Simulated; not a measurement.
TlCoF₄, single run

The command:

```bash
dft run input.yaml --threads 1 --pin off --max-ram 2560MiB --backend cpu --events-out ev --progress --plain --runs-dir out
```

Input:

```yaml
crystal:
  lattice:
    - [3.6204294, 0.0, 0.0]
    - [0.0, 3.6204294, 0.0]
    - [0.0, 0.0, 6.3884027]
  atoms:
    - { symbol: Tl, position: [0.0, 0.0, 0.0], spin: 4.0 }
    - { symbol: Co, position: [0.5, 0.5, 0.5], spin: -1.0 }
    - { symbol: F, position: [0.5, 0.0, 0.5], spin: -4.0 }
    - { symbol: F, position: [0.0, 0.5, 0.5], spin: -0.5 }
    - { symbol: F, position: [0.5, 0.5, 0.215], spin: -2.0 }
    - { symbol: F, position: [0.5, 0.5, 0.785], spin: 4.0 }
  symmetry: { tolerance: 0.0003 }
kpoints:
  mp_grid: { grid: [2, 2, 2], shift: [0, 0, 0] }
magnetization:
  spin_polarized: true
scf:
  occupations: { method: fermi_dirac, width: 0.0374 }
hamiltonian:
  pseudopotentials: { kind: paw }
  xc: pbe
basis:
  ecutwfc: 420
output:
  forces: true
  stress: true
  eigenvalues: true
```

Origin of the cell: a known structure type with other elements, at an estimated volume, so it need not be a known compound.

Output (shortened):

```
SCF iter   1: F=—  HF=-19810.103562 eV  Δρ=1.64e-1  dr2=4.14e1  dr2_m=4.26e0  M=-2.492 μB ∫|m|=2.746 μB  defer=47
SCF iter   2: F=—  HF=-19804.449825 eV  Δρ=9.02e-2  dr2=1.22e1  dr2_m=3.31e0  M=-2.472 μB ∫|m|=2.667 μB  defer=142
SCF iter   3: F=—  HF=-19801.547445 eV  Δρ=3.62e-2  dr2=1.91e0  dr2_m=5.49e-1  M=-2.000 μB ∫|m|=2.090 μB  defer=149
SCF iter   4: F=—  HF=-19802.444652 eV  Δρ=2.19e-2  dr2=4.41e-1  dr2_m=1.09e-1  M=-2.000 μB ∫|m|=2.055 μB  defer=152
[… 16 lines left out …]
SCF iter  21: F=—  HF=-19803.035512 eV  Δρ=2.31e-4  dr2=8.58e-5  dr2_m=3.03e-6  M=-2.000 μB ∫|m|=2.061 μB  defer=152
SCF iter  22: F=—  HF=-19803.035498 eV  Δρ=4.56e-5  dr2=4.11e-6  dr2_m=2.08e-7  M=-2.000 μB ∫|m|=2.061 μB  defer=152
SCF iter  23: F=—  HF=-19803.035581 eV  Δρ=1.47e-5  dr2=2.64e-7  dr2_m=1.72e-8  M=-2.000 μB ∫|m|=2.061 μB  defer=152
SCF iter  24: F=-19803.035581 eV  HF=-19803.035581 eV  Δρ=7.22e-6  dr2=9.90e-8  dr2_m=4.19e-9  M=-2.000 μB ∫|m|=2.061 μB
SCF 1 converged in 24 iterations: F = -19803.035581 eV  dr2 = 9.90e-8
SCF converged after 24 iterations
Magnetization: -2.0000 μB (28.0000 up, 30.0000 down)
Absolute magnetization: 2.0639 μB (∫|ρ↑−ρ↓|, with the PAW one-centre terms)
Spin contamination: 0.0171 ħ² per cell (⟨S²⟩ above its minimum at these occupations)
Per-site moments (μB) at R_I (Å): [(-0.009974, 1.198401), (-1.670126, 0.746714), (-0.046873, 0.746714), (-0.046876, 0.746714), (-0.027900, 0.751037), (-0.027900, 0.751037)]
Free energy (F): -19803.035581 eV
[… 22 lines left out …]
  atom   2  Co    -0.000000     0.000000    -0.000002
  atom   3  F      0.000000     0.000000     0.000000
  atom   4  F      0.000000     0.000000     0.000000
  atom   5  F     -0.000000     0.000000    -0.926709
  atom   6  F      0.000000     0.000000     0.926709
  max |Σ_I F_I| component: 1.68e-6 eV/Å
--- Stress (GPa, compression-positive) ---
       14.119672       0.000000       0.000000
        0.000000      14.119681       0.000000
        0.000000       0.000000       7.828093
  P = ⅓ Tr σ = 12.0225 GPa (120.225 kbar)
```

Caveats: no spin-orbit coupling, though heavy elements are present; one start, so the magnetic state may not be the lowest; settings drawn outside the advised range, so the result may not be the system's; the k mesh is coarse if the cell is a metal; typed moments were cut to what the open shells hold.

The run took 10 s on 1 thread of Arm Neoverse V2, with other jobs on the host, peak memory 0.36 GiB, from the program's own first density.
